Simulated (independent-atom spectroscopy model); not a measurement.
Electron backscattering and penetration of LiCr₂P₂O₈

Material: LiCr₂P₂O₈, density 3.525 g/cm³ (from a DFT-relaxed cell). Simulated by single-scattering Monte Carlo in a thick homogeneous target (6000 tracks per energy, so values carry statistical noise): Dirac partial-wave elastic cross sections of free atoms and continuous slowing down by the Joy-Luo formula, without straggling or secondary electrons. Tracks are followed down to 3 % of the beam energy or 100 eV, whichever is larger.

Input settings:

```yaml
task: "sem"
elements: ["Li", "Cr", "P", "O"]
counts: [1, 2, 2, 8]
density: 3.525   # g/cm^3
beam_energy: [2, 7, 30]   # keV
tilt: 0   # deg
```

Beam tilt 0° from the normal.

| beam (keV) | backscatter coefficient | mean exit energy / beam energy | depth holding 99 % of tracks (nm) | median deposition depth (nm) | radius holding 90 % of exits (nm) |
| --- | --- | --- | --- | --- | --- |
| 2 | 0.18 | 0.63 | 55 | 20 | 30 |
| 7 | 0.16 | 0.62 | 410 | 150 | 250 |
| 30 | 0.15 | 0.61 | 5000 | 1900 | 3100 |

Run: 1.3 s of CPU time on 1 thread of Intel(R) Xeon(R) Processor @ 2.60GHz (shared host), peak memory 0.87 GiB.
